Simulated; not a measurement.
## CoO: computed property card

CoO:
```yaml
crystal:
  lattice:
    - [1.49763, 0.86466, 4.86955]
    - [-1.49763, 0.86466, 4.86955]
    - [0.00000, -1.72931, 4.86955]
  atoms:
    - { symbol: Co, position: [0.00000, 0.00000, 0.00000] }
    - { symbol: O, position: [0.75000, 0.75000, 0.75000] }
    - { symbol: Co, position: [0.50000, 0.50000, 0.50000] }
    - { symbol: O, position: [0.25000, 0.25000, 0.25000] }
```
The run is spin-polarised; directions of the spins, atom by atom: ↑ 0 ↓ 0.

Space group R-3m (No. 166), nearly rock salt; conventional cell a = b = 2.9953 Å, c = 7.3043 Å, α = β = 90.00°, γ = 120.00°.

Method: r²SCAN in a plane-wave PAW code. Structure relaxed to zero pressure with the same functional. Other levels are named where they apply.

### Cell and energy

```json
{
 "volume_per_atom": "9.46 Å³",
 "density": "6.58 g/cm³",
 "Formation energy from the elements (no fitted shifts)": "-1053 meV/atom"
}
```

### Electronic structure

```json
{
  "band_gap": "0.86 eV (indirect)",
  "valence_band_maximum": "at F",
  "conduction_band_minimum": "at T",
  "smallest_direct_gap_on_the_standard_path": "1.41 eV",
  "electron_effective_mass": "1.3, 1.3, 2.8 mₑ (principal values)",
  "hole_effective_mass": "3.2, 5.3, 9.5 mₑ (principal values)"
}
```

### Magnetism

```json
{
 "magnetic_order": "antiferromagnetic",
 "net_moment": "0.00 μB per atom"
}
```

### Mechanics

```json
{
  "Bulk modulus (Birch–Murnaghan fit)": "198 GPa",
  "Pressure derivative B′": "4.3"
}
```

### Charges

```json
{
 "bader_charges": "Co +1.32, O -1.32 e"
}
```

The cell lies within 0.08 Å of space group Fm-3m (rock salt), so the lower symmetry may be a remainder of the relaxation or due to the spin order. Symmetry was held in the r²SCAN relaxation, as lowered by the spin order. The final state is antiferromagnetic, chosen from 4 collinear starts compared on coarse meshes (ties went to the first, and starts can fall back to one state), not a proven ground state. Textbook magnetic order: antiferromagnetic. Other orbital occupations within this spin state were not tried. No Hubbard U is applied. Point labels and valley counts follow the cell and symmetry of the run, lower than the named group. The references are the lowest solids computed at this level, not always the standard phases (solids in place of the gases).

Potentials: the later of the program's two PAW sets.
